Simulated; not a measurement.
An input:

Input:
```yaml
crystal:
  lattice:
    - [0.0, 3.1740183336, 3.1740183336]
    - [3.1740183336, 0.0, 3.1740183336]
    - [3.1740183336, 3.1740183336, 0.0]
  atoms:
    - { symbol: Ag, position: [0.0, 0.0, 0.0] }
    - { symbol: I, position: [0.25, 0.25, 0.25] }
kpoints:
  mp_grid: { grid: [8, 8, 8] }
  band_path:
    path:
      - [[0.0, 0.0, 0.0], [0.5, 0.0, 0.5], [0.625, 0.25, 0.625]]  # Γ-X-U
      - [[0.375, 0.375, 0.75], [0.0, 0.0, 0.0], [0.5, 0.5, 0.5], [0.5, 0.25, 0.75], [0.5, 0.0, 0.5]]  # K-Γ-L-W-X
      - [VBM, CBM]
    npoints: 18
basis: { xc_grid: 2 }
hamiltonian:
  xc: lda
  pseudopotentials: { kind: paw }
scf:
  n_extra_bands: 8
  convergence: { dr2_threshold: 0.0000000001 }
  occupations: { method: fixed }
checkpoint: { write: static.run }
output:
  forces: true
  stress: true
  eigenvalues: true
  cutoff_correction: 700 eV
  dos:
    e_range: [-15.0, 12.0]
    de: 0.05
    nscf_kmesh: { grid: [11, 11, 11] }
    projected: { site_lists: { cell: [Ag, I] } }
```

**Question.** How many symmetry operations and irreducible k-points will the run report?

**Answer.** 24 operations, 29 of 512 k-points.

**Question.** With a cutoff of 420 eV, how many plane waves at Γ?

**Answer.** 1243.

It took very roughly 30 core-seconds on shared server cores.

Space group F-43m (zinc blende). The LDA relaxation kept the symmetry of its start; phonons on a q-mesh show no instability. The run is not spin-polarised. Spin–orbit coupling is left out wherever it is not named.

Potentials: the later of the program's two PAW sets.

The program is a plane-wave DFT code.
